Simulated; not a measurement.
In plane-wave PAW PBEsol, SiRh in the cubic phase (P2_13; Si on 4a, Rh on 4a) relaxes to a = 4.673 Å. Its formation energy from the elements is -0.89 eV/atom, with no fitted shifts.

Electronic character: metallic (no gap). Gap from PBEsol with spin–orbit coupling: none (metallic).

The relaxed-ion elastic constants in GPa are C11 = 361, C12 = 190, C44 = 102. The elastic constants imply a Debye temperature near 478 K. The phonon dispersion is stable (no imaginary branch). The highest mode at Γ lies at 363 cm⁻¹.

The first step of the workflow began from a Materials Project structure, measured or hypothetical; the Crystallography Open Database copy checked does not list it. COD files the formula under space group No. 14. Its standing as an ambient phase is unchecked. Symmetry was held in the PBEsol relaxation. No spin polarisation was allowed. As this level gives no gap, shear constants depend on the k-mesh and smearing (Fermi–Dirac, 0.1 eV here). As this level gives no gap, phonon frequencies hold no LO–TO term and depend on the k-mesh and smearing (Fermi–Dirac, 0.1 eV here). The references are the lowest solids computed at this level, not always the standard phases. Spin–orbit coupling is left out wherever it is not named.

Potentials: the earlier of the program's two PAW sets. The files were generated under PBE; for other functionals the program regenerates the frozen cores, and for LDA and PBEsol the local potential too.
